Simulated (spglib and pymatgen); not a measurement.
A powder of PbClF is tetragonal.

Simulated powder pattern, Cu Kα, λ = 1.54184 Å (kinematic, ideal powder, no thermal factors, no anomalous dispersion; the 18 strongest lines at most, above 1 %, up to 2θ = 90°):

```tsv
2θ (°)	I/Imax (%)
12.23	13
24.60	25
24.92	100
30.77	53
32.98	37
39.78	45
43.49	18
44.08	27
49.08	12
51.12	15
51.29	31
55.48	18
56.13	16
63.65	12
64.10	8.8
72.78	9.5
73.43	16
78.15	12
```

What lattice and cell parameters give these lines?

Centring P, a = b = 4.1092 Å, c = 7.2390 Å, α = β = γ = 90.00°. Lines: 12.23° (001), 24.60° (002), 24.92° (101), 30.77° (110), 32.98° (102), 39.78° (112), 43.49° (103), 44.08° (200), 49.08° (113), 51.12° (202), 51.29° (211), 55.48° (104), 56.13° (212), 63.65° (213), 64.10° (220), 72.78° (310), 73.43° (214), 78.15° (312). The structure behind the pattern has space group P4/nmm, origin choice 1 (No. 129); the lines alone need not fix it.

The structure is the DFT-relaxed one (GGA, GGA+U or r2SCAN) of Materials Project entry mp-22964. (spglib and pymatgen; tolerance 0.01 Å.)
